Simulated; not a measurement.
# Fields on a plane of TiPbO3 (cubic perovskite)

```xyz
5
Lattice="3.9350 0.0000 0.0000 0.0000 3.9350 0.0000 0.0000 0.0000 3.9350" Properties=species:S:1:pos:R:3 pbc="T T T"
Pb     0.0000     0.0000     0.0000
Ti     1.9675     1.9675     1.9675
O      0.0000     1.9675     1.9675
O      1.9675     1.9675     0.0000
O      1.9675     0.0000     1.9675
```

The slice is a {100} plane (indices of the conventional cell) through the point (0.500, 0.500, 0.500) (fractional), spanned by u = [100] and v = [010] in vectors of this cell: u (3.94 Å) and v (3.94 Å, at 90° to u). It covers one period; positions are fractions (u, v).

Atoms on it: Ti at (0.00, 0.00); O at (0.50, 0.00); O at (0.00, 0.50).

All values below come from r2SCAN (plane waves to 500 eV, PAW, scalar-relativistic). k mesh 8×8×8. These are valence fields of a PAW run, semicore shells included where kept as valence: close to a nucleus they are smooth pseudo fields. Spin-orbit coupling is left out, though Pb is heavy. This is a high-temperature form of TiPbO3. TiPbO3 is run without spin polarisation. TiPbO3 was relaxed with its symmetry unable to fall.

```
|@@@@@@%%##++==++**##%%@@@@@@%%##**++==++##%%@@@@|
|@@@@@@%%**++==++**##%%%%%%%%%%##**++==++**%%@@@@|
|%%%%%%##++==--==++**##########**++==--==++##%%%%|
|####**++==------==++++******++++==------==++**##|
|++++++==--::::::--======++======--::::::--==++++|
|++====----::::::::::----------::::::::::----====|
|++++++==--::::....::::::::::::::....::::--==++++|
|******++==--::......................::--==++****|
|######**++==::::..              ..::::==++**####|
|%%%%%%##++==--::..              ..::--==++##%%%%|
|@@@@%%##**==--::..              ..::--==**##%%@@|
|@@@@%%##**++--::..              ..::--++**##%%@@|
|@@@@%%##**==--::..              ..::--==**##%%@@|
|%%%%%%##++==--::..              ..::--==++##%%%%|
|######**++==::::..              ..::::==++**####|
|******++==--::......................::--==++****|
|++++++==--::::....::::::::::::::....::::--==++++|
|++====----::::::::::----------::::::::::----====|
|++++++==--::::::--======++======--::::::--==++++|
|####**++==------==++++******++++==------==++**##|
|%%%%%%##++==--==++**##########**++==--==++##%%%%|
|@@@@@@%%**++==++**##%%%%%%%%%%##**++==++**%%@@@@|
|@@@@@@%%##++==++**##%%@@@@@@%%##**++==++##%%@@@@|
|@@@@@@%%##++++++**##%%@@@@@@%%##**++++++##%%@@@@|
```
Scale: ten equal steps from -1.37 (start of ' ') to 1.00 (end of '@'), in the order ' .:-=+*#%@'. Values: log₁₀ of the valence density in e/Å³. The map has 24 points along u (two characters each, u = 0 at the left) and 24 along v (v = 0 in the bottom row). The scale is logarithmic, as a density can span decades between atoms and voids.

```
v \ u  0.00  0.12  0.25  0.38  0.50  0.62  0.75  0.88
-----  ----  ----  ----  ----  ----  ----  ----  ----
0.92      x  0.65  0.17  0.83     x  0.83  0.17  0.65
0.83   0.61  0.30  0.12  0.75  0.82  0.75  0.12  0.30
0.75   0.20  0.15  0.07  0.36  0.59  0.36  0.07  0.15
0.67   0.81  0.74  0.20  0.06  0.12  0.06  0.20  0.74
0.58      x  0.82  0.49  0.04  0.03  0.04  0.49  0.82
0.50      x  0.80  0.59  0.05  0.02  0.05  0.59  0.80
0.42      x  0.82  0.49  0.04  0.03  0.04  0.49  0.82
0.33   0.81  0.74  0.20  0.06  0.12  0.06  0.20  0.74
0.25   0.20  0.15  0.07  0.36  0.59  0.36  0.07  0.15
0.17   0.61  0.30  0.12  0.75  0.82  0.75  0.12  0.30
0.08      x  0.65  0.17  0.83     x  0.83  0.17  0.65
0.00      x  0.65  0.20  0.81     x  0.81  0.20  0.65
```

Values: electron localisation function (ELF). Points within 0.4 Å of a nucleus are blanked (x), as the pseudised field means little there.

The density on the Ti–O line (1.97 Å) at its midpoint comes out as 0.68 e/Å³ and the ELF at that point is 0.20.
